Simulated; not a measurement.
**Notes on Cs₂ThCl₆**

```
CELL_PARAMETERS angstrom
7.58826 0.00000 0.00000
-3.79413 6.57163 0.00000
0.00000 0.00000 6.01759
ATOMIC_POSITIONS crystal
Th 0.00000 0.00000 0.00000
Cl 0.17800 0.82200 0.25600
Cl 0.17800 0.35600 0.25600
Cl 0.64400 0.82200 0.25600
Cl 0.82200 0.17800 0.74400
Cl 0.35600 0.17800 0.74400
Cl 0.82200 0.64400 0.74400
Cs 0.33330 0.66670 0.75000
Cs 0.66670 0.33330 0.25000
```

Method: r2SCAN, no spin polarisation; PAW, plane waves to 500 eV, 4×4×4 Γ-centred mesh, fermi-dirac occupations (width 0.1 eV), atoms fixed.

Question: Which orbitals make up the band edges?

Answer: Within 0.7 eV of the edges, the states project mainly on Cl p (95 %) below the gap and on Th f (93 %) above it.

Question: What does the stress say?

Answer: The pressure is -2.3 GPa (compression positive), so with the atoms held at these fractions the cell would first shrink; the forces are large, so a full relaxation may end otherwise.

Question: Where is the largest force?

Answer: The largest is on Cl2 (and as large on other atoms): 1.18 eV/Å, components (-0.84, 0.49, -0.66). It makes 1° with the line to a nearest neighbour, Th1 at 2.80 Å, pointing towards it.

Question: What do density and ELF say about some of the short contacts?

Answer: Th–Cl at 2.80 Å: least valence density 0.35 e/Å³ and ELF 0.26 there. Cs–Cl at 3.61 Å: least valence density 0.05 e/Å³ and ELF 0.03 there, a closed-shell (ionic or weak) contact. Both are smooth PAW fields, read partly inside the augmentation spheres.

Question: Metal or insulator? Give the gap.

Answer: The gap is 4.35 eV, indirect (the least direct gap found is 4.37 eV).

Origin: a database entry at a rescaled volume. Caveats: no spin-orbit coupling, which can shift this gap by tenths of an eV.

Time and hardware: the run behind this (9 atoms in its input) needed 97 s (wall time) on one thread (processor not recorded). The program was a development build.
